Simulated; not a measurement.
Relaxed MgSe (rock salt):

```
CELL_PARAMETERS angstrom
      0.00000     2.75420     2.75420
      2.75420     0.00000     2.75420
      2.75420     2.75420     0.00000
ATOMIC_POSITIONS crystal
  Se 0.00000 0.00000 0.00000
  Mg 0.50000 0.50000 0.50000
```

Scan: atom 1 (Se, nearest neighbour Mg at 2.754 Å; its periodic images, 3.9 Å or more away, move with it) is displaced along Cartesian z, direction (0.000, 0.000, 1.000) in Cartesian axes, by s. The other atoms stay.

Calculation: PBE (plane waves to 420 eV, PAW, scalar-relativistic). k mesh 8×8×8 (Γ-centred), Fermi-Dirac smearing 0.05 eV. E stands for the smeared free energy. MgSe was relaxed with its symmetry unable to fall. The zero of ΔE is the undisplaced structure.

```
s (Å)   ΔE (meV/cell)
------  -------------
-0.550            628
-0.440            325
-0.330       withheld
-0.220             57
-0.110             13
0.000               0
0.110              13
0.220              57
0.330        withheld
0.440             325
0.550             628
```

### Question
Fit an even polynomial form (powers 2, 4) to the given rows and predict ΔE at s = -0.330.

### Answer
Least squares on the 9 given rows: ΔE = (983.2)·s² + (3610)·s⁴, in meV/cell with s in Å; root-mean-square residual 0.6 meV/cell. At -0.330 the fit gives 150 meV/cell; the calculation gives 150 meV/cell, the same to the digits shown. The quadratic term alone would give 107 meV/cell.

(For displaced atoms, the force is minus the slope of the energy, and its curvature is a force constant, which sets phonon frequencies.)
